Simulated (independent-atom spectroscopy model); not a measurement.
## Pr₃Ga₁₀Ni: electron backscattering and penetration

Material: Pr₃Ga₁₀Ni, density 7.065 g/cm³ (from a DFT-relaxed cell). Monte Carlo simulation with 6000 electron tracks, free-atom Dirac elastic cross sections and the Joy-Luo stopping power; no straggling, secondaries or channelling.

Input settings:

```yaml
task: "sem"
elements: ["Pr", "Ga", "Ni"]
counts: [3, 10, 1]
density: 7.065   # g/cm^3
beam_energy: [10, 15, 25]   # keV
tilt: 70   # deg
```

Beam tilt 70° from the normal.

```csv
beam (keV),backscatter coefficient,mean exit energy / beam energy,depth holding 99 % of tracks (nm),median deposition depth (nm),radius holding 90 % of exits (nm)
10,0.62,0.82,380,92,220
15,0.62,0.83,730,180,430
25,0.62,0.84,1700,440,940
```

Run: 0.89 s of CPU time on 1 thread of Intel(R) Xeon(R) Processor @ 2.60GHz (shared host), peak memory 0.87 GiB.
